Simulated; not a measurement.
## YAs, a database entry at a rescaled volume

```yaml
crystal:
  lattice:
    - [0.00000, 2.90924, 2.90924]
    - [2.90924, 0.00000, 2.90924]
    - [2.90924, 2.90924, 0.00000]
  atoms:
    - { symbol: Y, position: [0.50000, 0.50000, 0.50000] }
    - { symbol: As, position: [0.00000, 0.00000, 0.00000] }
```

Single point with PBE, no spin polarisation. Cutoff 420 eV, PAW datasets, 10×10×10 Γ-centred k mesh, fermi-dirac filling (width 0.0127 eV).

Q: Describe some of the short contacts.

A: Y–As at 2.91 Å: least valence density 0.24 e/Å³ and ELF 0.25 there. Both are smooth PAW fields, read partly inside the augmentation spheres.

Q: Metal or insulator?

A: It is a metal, with about 0.17 states/eV a cell as the mean within 0.25 eV of the Fermi level, mostly Y d (50 %) and As p (48 %).

Q: What is the formation energy?

A: -1.57 eV an atom against the elements' usual phases (free molecules for gases, crystals otherwise, with no correction for O₂ or N₂), so it is bound against them; other compounds may still compete. Relaxing would lower it.

Q: Which element gives electrons and which takes them?

A: Bader charges in e: Y +1.72, As -1.72. In the mean Y gives up most and As takes most.

Q: Is the cell too large or too small?

A: The pressure is 0.3 GPa (compression positive), so with the atoms held at these fractions the cell is close to zero pressure.

Q: Are the atoms at rest?

A: The forces vanish by the symmetry of the sites.

Origin: a database entry at a rescaled volume.

Time and hardware: the run behind this (2 atoms in its input) took 13 s on one thread (processor not recorded). The program was a development build.
